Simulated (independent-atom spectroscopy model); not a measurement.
**X-ray reflectivity of Co / Si**

Model calculation of the specular X-ray reflectivity by Parratt recursion with Névot-Croce roughness and Henke factors; no beam divergence or background; θ is the grazing angle of incidence, not 2θ. Photon energy 17479.3 eV; layers from the top.

```
layer  density (g/cm³)  thickness (nm)  roughness of its top (nm)
   Co             8.82            35.7                       0.19
   Si             2.33       substrate                        0.4
```

```
θ (°)  log₁₀ R
 0.06    -0.01
 0.07    -0.01
 0.08    -0.01
 0.09    -0.02
  0.1    -0.02
 0.11    -0.02
 0.12    -0.02
 0.13    -0.03
 0.14    -0.03
 0.15    -0.04
 0.16    -0.05
 0.17    -0.06
 0.18    -0.08
 0.19    -0.17
  0.2    -0.72
 0.21    -0.55
 0.22    -1.27
 0.23    -1.01
 0.24    -0.91
 0.25    -1.44
 0.26    -1.81
 0.27    -1.27
 0.28    -1.30
 0.29    -1.82
  0.3    -2.32
 0.31    -1.67
 0.32    -1.56
 0.33    -1.83
 0.34    -2.61
 0.35    -2.31
 0.36    -1.88
 0.37    -1.87
 0.38    -2.22
 0.39    -3.02
  0.4    -2.50
 0.41    -2.13
 0.42    -2.13
 0.43    -2.46
 0.44    -3.23
 0.45    -2.80
 0.46    -2.39
 0.47    -2.35
 0.48    -2.61
 0.49    -3.29
  0.5    -3.16
 0.51    -2.66
 0.52    -2.54
 0.53    -2.71
 0.54    -3.25
 0.55    -3.57
```

The reflectivity stays below one half from 0.2° on. Away from its ends the grid shows 8 minima deeper than 0.02 in log₁₀ R, and log₁₀ R is -3.6 at 0.55°.
